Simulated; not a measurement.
A run. Input:

Input:
```yaml
crystal:
  lattice:
    - [4.3057433079, 0.0, 0.0]
    - [-2.1528716539, 3.7288830868, 0.0]
    - [0.0, 0.0, 5.2124059561]
  atoms:
    - { symbol: Ba, position: [0.0, 0.0, 0.0] }
    - { symbol: Al, position: [0.6666666667, 0.3333333333, 0.5] }
    - { symbol: Si, position: [0.3333333333, 0.6666666667, 0.5] }
kpoints:
  mp_grid: { grid: [11, 11, 8] }
hamiltonian:
  xc: r2scan
  pseudopotentials: { kind: paw }
scf:
  occupations: { method: gaussian, width: 0.05 }
relax:
  f_tol: 0.01
  max_steps: 60
  cell: { stress_tol: 0.008 }
output: { eigenvalues: true }
```

Output (shortened):

```
Pseudopotential: Ba, paw, valence charge 10
Pseudopotential: Al, paw, valence charge 3
Pseudopotential: Si, paw, valence charge 4
Functional definition: r2SCAN
Crystal: 3 atoms, lattice volume = 83.688 Å³
Basis set: ecut = 500 eV, 2149 PW (Γ), exchange–correlation on 128×128×160 points (64 copies of the dense FFT grid, shifted against one another)
Bands: 13, of which v1, the nominal top of the filled ones, is band 9 counted from 1 (8 counted from 0)
Symmetry: 12 space group operations
Space group: P-6m2 (ITA 187), of the structure as read, at distance tolerance 4.4e-5 Å
k-points: 80 of 968 (time reversal used)
SCF iter   1: F=—  HF=-7145.274649 eV  |F-HF|=—  |Δ(HF+E_count)|=         —  Δρ=3.60e-3  dr2=1.68e-2  dr2_τ=9.96e-3  ethr=1.77e-3  ⟨swp⟩=7.6  Hψ=7959  notcnv=0
preconditioner: auto → Kerker (q_TF=auto, 2.092 Å⁻¹)
SCF iter   2: F=—  HF=-7145.344110 eV  |F-HF|=—  |Δ(HF+E_count)|=   6.95e-2  Δρ=2.28e-3  dr2=6.40e-3  dr2_τ=1.35e-4  ethr=9.86e-5  ⟨swp⟩=2.0  Hψ=2612  notcnv=0  defer=28
SCF iter   3: F=—  HF=-7145.343338 eV  |F-HF|=—  |Δ(HF+E_count)|=   7.72e-4  Δρ=4.46e-4  dr2=3.93e-4  dr2_τ=1.71e-5  ethr=3.77e-5  ⟨swp⟩=2.0  Hψ=1912  notcnv=0  defer=28
SCF iter   4: F=—  HF=-7145.343406 eV  |F-HF|=—  |Δ(HF+E_count)|=   6.74e-5  Δρ=1.66e-4  dr2=5.90e-5  dr2_τ=3.84e-7  ethr=2.31e-6  ⟨swp⟩=2.5  Hψ=1692  notcnv=0  defer=28
SCF iter   5: F=—  HF=-7145.343417 eV  |F-HF|=—  |Δ(HF+E_count)|=   1.16e-5  Δρ=4.95e-5  dr2=5.42e-6  dr2_τ=3.63e-8  ethr=3.47e-7  ⟨swp⟩=2.6  Hψ=1687  notcnv=0  defer=28
SCF iter   6: F=—  HF=-7145.343419 eV  |F-HF|=—  |Δ(HF+E_count)|=   1.55e-6  Δρ=1.71e-5  dr2=5.93e-7  dr2_τ=5.28e-9  ethr=3.19e-8  ⟨swp⟩=2.6  Hψ=1529  notcnv=0  defer=28
SCF iter   7: F=-7145.343419 eV  HF=-7145.343419 eV  |F-HF|=9.22e-9  |Δ(HF+E_count)|=   1.56e-7  Δρ=3.56e-6  dr2=1.06e-8  dr2_τ=3.34e-10  ethr=5.88e-10  ⟨swp⟩=8.0  Hψ=6306  notcnv=0
SCF 1 converged in 7 iterations: F = -7145.343419 eV  dr2 = 1.06e-8
relax step   1: F+E_penalty+E_count = -7145.34341895 eV  Δ(F+E_penalty+E_count) = +0.000e0 eV  max|allowed force component| = 2.035e-16 eV/Å  Δτ_max = 0.0000 Å  P = +0.018 GPa  Ω = 83.688 Å³  (7 SCF iters, dr2 threshold 1.00e-7 eV, accepted)
Crystal: 3 atoms, lattice volume = 83.720 Å³
iter 1 solved again at ethr=5.53e-10 eV; its pass at ethr=3.10e-3 eV (dr2=9.39e-8 eV) is discarded
SCF iter   1: F=—  HF=-7145.343418 eV  |F-HF|=—  |Δ(HF+E_count)|=         —  Δρ=8.60e-6  dr2=9.16e-8  dr2_τ=2.25e-7  ethr=5.53e-10  ⟨swp⟩=3.2  Hψ=8851  notcnv=0
preconditioner: auto → Kerker (q_TF=auto, 2.092 Å⁻¹)
SCF iter   2: F=—  HF=-7145.343420 eV  |F-HF|=—  |Δ(HF+E_count)|=   2.00e-6  Δρ=5.65e-6  dr2=3.87e-8  dr2_τ=6.47e-10  ethr=5.39e-10  ⟨swp⟩=2.0  Hψ=1726  notcnv=0
SCF iter   3: F=—  HF=-7145.343420 eV  |F-HF|=—  |Δ(HF+E_count)|=   1.24e-9  Δρ=1.62e-6  dr2=3.36e-9  dr2_τ=1.73e-10  ethr=2.28e-10  ⟨swp⟩=2.3  Hψ=1405  notcnv=0
SCF iter   4: F=-7145.343420 eV  HF=-7145.343420 eV  |F-HF|=4.26e-10  |Δ(HF+E_count)|=   2.35e-9  Δρ=7.15e-7  dr2=5.16e-10  dr2_τ=2.21e-11  ethr=8.51e-12  ⟨swp⟩=4.1  Hψ=3401  notcnv=0
SCF 2 converged in 4 iterations: F = -7145.343420 eV  dr2 = 5.16e-10
relax step   2: F+E_penalty+E_count = -7145.34342015 eV  Δ(F+E_penalty+E_count) = -1.207e-6 eV  max|allowed force component| = 1.234e-16 eV/Å  Δτ_max = 0.0000 Å  P = +0.000 GPa  Ω = 83.720 Å³  energy of the carried Pulay correction = -8.841e-7 eV  (4 SCF …
Crystal: 3 atoms, lattice volume = 83.720 Å³
iter 1 solved again at ethr=4.09e-7 eV; its pass at ethr=3.10e-3 eV (dr2=6.96e-5 eV) is discarded
SCF iter   1: F=—  HF=-7145.343423 eV  |F-HF|=—  |Δ(HF+E_count)|=         —  Δρ=1.31e-6  dr2=8.93e-10  dr2_τ=3.38e-11  ethr=4.09e-7  ⟨swp⟩=3.3  Hψ=11088  notcnv=0
preconditioner: auto → Kerker (q_TF=auto, 2.092 Å⁻¹)
SCF iter   2: F=—  HF=-7145.343421 eV  |F-HF|=—  |Δ(HF+E_count)|=   2.12e-6  Δρ=6.56e-7  dr2=2.04e-10  dr2_τ=5.54e-11  ethr=5.25e-12  ⟨swp⟩=3.1  Hψ=2338  notcnv=0
SCF iter   3: F=—  HF=-7145.343421 eV  |F-HF|=—  |Δ(HF+E_count)|=   3.36e-9  Δρ=2.25e-7  dr2=6.37e-11  dr2_τ=3.98e-12  ethr=1.20e-12  ⟨swp⟩=2.1  Hψ=1560  notcnv=0
SCF iter   4: F=—  HF=-7145.343421 eV  |F-HF|=—  |Δ(HF+E_count)|=  7.28e-11  Δρ=7.48e-8  dr2=2.25e-12  dr2_τ=9.22e-13  ethr=3.75e-13 (applied; sched 1.00e-12)  ⟨swp⟩=2.0  Hψ=1640  notcnv=0
SCF iter   5: F=-7145.343421 eV  HF=-7145.343421 eV  |F-HF|=1.82e-12  |Δ(HF+E_count)|=  5.28e-11  Δρ=1.10e-8  dr2=1.40e-13  dr2_τ=7.93e-15  ethr=1.00e-12  ⟨swp⟩=5.7  Hψ=4687  notcnv=0
SCF 3 converged in 5 iterations: F = -7145.343421 eV  dr2 = 1.40e-13
relax step   3: F+E_penalty+E_count = -7145.34342107 eV  Δ(F+E_penalty+E_count) = -9.141e-7 eV  max|allowed force component| = 1.218e-16 eV/Å  Δτ_max = 0.0000 Å  P = +0.000 GPa  Ω = 83.720 Å³  stress off target by 6.75e-4 GPa  SCF on the basis re-selected at …
basis re-selected at this cell: Δ(F+E_penalty+E_count) = -9.141e-7 eV, ΔP =  0.000 GPa vs the last step
the relaxation is at rest under the 12 symmetry operations that the run kept from its start: a minimum is not shown …
SCF converged after 5 iterations
Stability not checked: this state was not tested for a lower state beside it, because too few of the mixer's solves of this state at the end of the SCF gave a …
Free energy (F): -7145.343421 eV
Harris-Foulkes:  -7145.343421 eV  (|F-HF|=1.82e-12)
Internal energy: -7145.341400 eV  (E = F + TS)
E sigma→0 (E₀):  -7145.342411 eV
Entropy (-TS):   -0.002021 eV (-0.674 meV/atom)
Fermi energy:    7.551581 eV
--- Per-component energies (eV) ---
  E_band       = -47.199486
  E_kinetic    = 230.698820
  E_local      = -314.047300  (includes V_loc(G=0)·N_el)
  E_nonlocal   = 90.537785
  E_hartree    = 101.766884
  E_xc         = -244.480297
  E_vxc        = -226.710144  (∫ρ·V_xc dr)
  E_paw        = -6244.290652  (= ΣΔE_a)
  E_vpaw       = -41.241126  (= ΣTr[D̂ρ^β])
  E_aug_tail   = 0.000003  (compensation charges beyond the density's cutoff)
  E_vtau       = 10.028708  (kinetic-family band-sum trace: ∫τ·v_τ [+ j·A + Jᵃ·Aᵃ] dr)
  E_ewald      = -765.460517
  E_core_change = -0.066125  (= ΣΔE_core)
  E_smearing   = -0.002021  (= −TS)
  E_closure    = 0.000000  (closes the sum)
  Σ components = -7145.343421   (vs F -7145.343421, Δ=0.00e0)
  [band-id]    e_kinetic+e_local+e_nonlocal+2·e_hartree+e_vxc+e_vpaw+e_augmentation_tail+e_vtau = -47.199487   (vs E_band -47.199486, Δ=-1.55e-6)
--- Forces (eV/Å), atoms counted from 1 ---
  atom   1  Ba     0.00000000     0.00000000     0.00000000
  atom   2  Al     0.00000000     0.00000000     0.00000000
  atom   3  Si     0.00000000     0.00000000     0.00000000
  max |Σ_I F_I| component: 7.86e-17 eV/Å
--- Stress (GPa, compression-positive) ---
        0.000523       0.000000       0.000000
        0.000000       0.000523       0.000000
        0.000000       0.000000      -0.000675
  P = ⅓ Tr σ = 0.0001 GPa (0.001 kbar)
--- Band table (eV; the first three rows and the last of 80) ---
  k-point 0: bands = ["-21.3265", "-6.2654", "-5.9398", "-5.9398", "-2.2350", "5.8325", "6.2775", "6.2775", "7.3007", "8.5165", "10.2208", "10.2208", "11.6083"]
  k-point 1: bands = ["-21.3260", "-6.3079", "-5.9385", "-5.9385", "-2.1280", "5.3870", "6.3088", "6.3088", "7.7565", "8.5854", "9.9181", "9.9181", "11.2327"]
  k-point 2: bands = ["-21.3248", "-6.4046", "-5.9356", "-5.9356", "-1.8642", "4.6707", "6.3887", "6.3887", "8.5159", "8.8054", "9.4738", "9.4738", "10.6280"]
  k-point 79: bands = ["-21.2694", "-6.3703", "-6.2611", "-6.2232", "-0.4131", "1.6264", "4.3864", "6.3758", "7.1923", "10.6254", "11.1706", "12.0794", "12.2335"]
--- Relaxed structure (2 steps of the walk, 2 accepted, 1 SCFs on fresh bases) ---
  F+E_penalty+E_count = -7145.34342107 eV   max|allowed force component| = 1.218e-16 eV/Å   (the final SCF, on the basis selected at the relaxed cell)
  cell:  # Å, volume = 83.7201 Å³
    - [4.305994444050836, -2.8869221047775657e-11, 0.0]
    - [-2.1529972220004168, 3.729100577117109, 0.0]
    - [0.0, 0.0, 5.213775299435728]
  atoms:
    - { symbol: Ba, position: [0.0, 0.0, 0.0] }
    - { symbol: Al, position: [0.6666666666666666, 0.3333333333333332, 0.5] }
    - { symbol: Si, position: [0.3333333333333333, 0.6666666666666665, 0.5] }
```

Cost: very roughly 60 core-seconds on shared cores.

The first step of the workflow began from a Materials Project structure, measured or hypothetical; the Crystallography Open Database copy checked does not list it. With Al and Si taken as one species the cell has the higher symmetry P6/mmm, so it may be an ordered model of a mixed-site phase. Whether it is the stable phase at ambient conditions was not checked. The r²SCAN relaxation kept the symmetry of its start; whether a distortion lowers the energy is not shown. Scalar-relativistic: spin–orbit coupling is off unless named, which matters more the heavier the elements.

Potentials: the later of the program's two PAW sets.

The program is a plane-wave DFT code.
